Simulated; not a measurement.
# Scan of one atom of the cell for KNbO3 (cubic perovskite)

KNbO₃ (cubic perovskite)

```
KNbO3
1.0
    3.99619     0.00000     0.00000
    0.00000     3.99619     0.00000
    0.00000     0.00000     3.99619
K Nb O
1 1 3
Cartesian
  0.00000   0.00000   0.00000
  1.99810   1.99810   1.99810
  0.00000   1.99810   1.99810
  1.99810   1.99810   0.00000
  1.99810   0.00000   1.99810
```

In each cell atom 5 (O, nearest neighbour Nb at 1.998 Å; its periodic images, 4.0 Å or more away, move with it) moves by s·(0.577, 0.577, 0.577) (along Cartesian [111]), the rest being held.

Computed with r2SCAN (plane waves to 500 eV, PAW, scalar-relativistic). k mesh 7×7×7 (Γ-centred), Fermi-Dirac smearing 0.05 eV. Energies are smeared free energies. Stress and pressure are positive under compression. F∥ is the force on the atom along that direction. F⊥ is the part of the force across the line. KNbO3 is run without spin polarisation. KNbO3 was relaxed with its symmetry unable to fall. This is a high-temperature form of KNbO3. ΔE is measured from the undisplaced structure.

```csv
s (Å),ΔE (eV/cell),F∥ (eV/Å),P (GPa),|F⊥| (eV/Å)
-0.200,0.1150,1.208,1.24,0.347
-0.160,0.0722,0.935,0.80,0.240
-0.120,0.0400,0.681,0.45,0.157
-0.080,0.0176,0.443,0.20,0.093
-0.040,0.0044,0.218,0.06,0.043
0.000,0.0000,0.000,0.01,0.000
0.040,0.0044,-0.218,0.06,0.043
0.080,0.0176,-0.443,0.20,0.093
0.120,0.0400,-0.681,0.45,0.157
0.160,0.0722,-0.935,0.80,0.240
0.200,0.1150,-1.208,1.24,0.347
```

What the scan shows:

The energy at s = 0.200 Å is 115.0 meV/cell and the force along the line at s = -0.200 Å is 1.21 eV/Å. The force constant k = d²E/ds² at s = 0 (finite differences) is 5.43 eV/Å². Symmetry of the curve: even: the same for both signs. Shape of the curve: a single well with its minimum at or next to zero displacement. Harmonic estimate at the end of the scan: ½ks² = 108.6 meV/cell against the computed 115.0 meV/cell, so the well is stiffer than harmonic there.

The 11 points together took very roughly 5 core-minutes.

(A displaced cell: forces are minus the slopes of the energy, force constants its curvatures, and phonons follow from these.)
